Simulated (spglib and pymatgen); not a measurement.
Space group P3₁21 (No. 152); a = b = 3.615 Å, c = 8.835 Å, α = β = 90.00°, γ = 120.00°

| atom | site | symmetry | x | y | z |
|---|---|---|---|---|---|
| Hg | 3b | .2. | 0.2403 | 0.2403 | 0.5000 |
| O | 3a | .2. | 0.5406 | 0.5406 | 0.0000 |

Question: List the strongest reflections for Cu Kα1 radiation (λ = 1.54056 Å).

Answer: Simulated powder pattern, Cu Kα1, λ = 1.54056 Å (kinematic, ideal powder, no thermal factors, no anomalous dispersion; the 30 strongest lines at most, above 1 %, up to 2θ = 90°):

| 2θ (°) | d (Å) | I/Imax (%) | hkl |
|---|---|---|---|
| 28.49 | 3.131 | 17 | (1 0 -1 0) |
| 30.26 | 2.951 | 100 | (0 1 -1 1)+(1 0 -1 1) |
| 30.32 | 2.945 | 34 | (0003) |
| 35.10 | 2.554 | 75 | (1 0 -1 2)+(0 1 -1 2) |
| 42.09 | 2.145 | 16 | (1 0 -1 3)+(0 1 -1 3) |
| 50.45 | 1.807 | 14 | (1 1 -2 0) |
| 50.53 | 1.805 | 27 | (0 1 -1 4)+(1 0 -1 4) |
| 51.57 | 1.771 | 16 | (1 1 -2 1) |
| 54.83 | 1.673 | 11 | (1 1 -2 2) |
| 58.96 | 1.565 | 1.4 | (2 0 -2 0) |
| 59.97 | 1.541 | 16 | (0 2 -2 1)+(2 0 -2 1) |
| 60.00 | 1.541 | 18 | (1 1 -2 3) |
| 60.07 | 1.539 | 15 | (1 0 -1 5)+(0 1 -1 5) |
| 62.94 | 1.475 | 14 | (2 0 -2 2)+(0 2 -2 2) |
| 63.08 | 1.473 | 5.9 | (0006) |
| 66.82 | 1.399 | 6.4 | (1 1 -2 4) |
| 67.73 | 1.382 | 3.7 | (2 0 -2 3)+(0 2 -2 3) |
| 70.63 | 1.333 | 2.9 | (1 0 -1 6)+(0 1 -1 6) |
| 74.19 | 1.277 | 8.9 | (0 2 -2 4)+(2 0 -2 4) |
| 75.12 | 1.264 | 5.4 | (1 1 -2 5) |
| 81.23 | 1.183 | 10 | (2 1 -3 0) |
| 82.11 | 1.173 | 6.4 | (2 1 -3 1)+(1 2 -3 1) |
| 82.20 | 1.172 | 6.8 | (2 0 -2 5)+(0 2 -2 5) |
| 82.30 | 1.171 | 6.4 | (0 1 -1 7)+(1 0 -1 7) |
| 84.74 | 1.143 | 4.7 | (1 2 -3 2)+(2 1 -3 2) |
| 84.86 | 1.142 | 6.6 | (1 1 -2 6) |
| 89.10 | 1.098 | 16 | (2 1 -3 3)+(1 2 -3 3) |

Coordinates from mp-7826 of the Materials Project (computed, not measured). (spglib and pymatgen; tolerance 0.01 Å.)
